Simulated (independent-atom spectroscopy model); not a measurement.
# X-ray reflectivity of Pd / Si / Al / CdTe / SrTiO₃

Model calculation of the specular X-ray reflectivity by Parratt recursion with Névot-Croce roughness and Henke factors; no beam divergence or background; θ is the grazing angle of incidence, not 2θ. Photon energy 6930.3 eV; layers from the top.

```tsv
layer	density (g/cm³)	thickness (nm)	roughness of its top (nm)
Pd	11.74	1.9	0.63
Si	1.99	4.4	0.18
Al	2.64	7.4	0.56
CdTe	5.3	3.72	0.76
SrTiO₃	5.12	substrate	0.48
```

(θ (°), log₁₀ R): (0.100, -0.03), (0.150, -0.04), (0.200, -0.06), (0.250, -0.10), (0.300, -0.22), (0.350, -0.91), (0.400, -0.64), (0.450, -0.85), (0.500, -1.07), (0.550, -1.26), (0.600, -1.37), (0.650, -1.40), (0.700, -1.40), (0.750, -1.42), (0.800, -1.49), (0.850, -1.61), (0.900, -1.76), (0.950, -1.92), (1.000, -2.01), (1.050, -2.02), (1.100, -2.04), (1.150, -2.09), (1.200, -2.19), (1.250, -2.33), (1.300, -2.46), (1.350, -2.54), (1.400, -2.57), (1.450, -2.60), (1.500, -2.65), (1.550, -2.74), (1.600, -2.84), (1.650, -2.95), (1.700, -3.05), (1.750, -3.13), (1.800, -3.21), (1.850, -3.30), (1.900, -3.39), (1.950, -3.48), (2.000, -3.57), (2.050, -3.66), (2.100, -3.77), (2.150, -3.89), (2.200, -4.00), (2.250, -4.08), (2.300, -4.13), (2.350, -4.17), (2.400, -4.21), (2.450, -4.27), (2.500, -4.35), (2.550, -4.42)

The reflectivity stays below one half from 0.35° on. Away from its ends the grid shows 1 minimum deeper than 0.02 in log₁₀ R, and log₁₀ R is -4.4 at 2.55°.
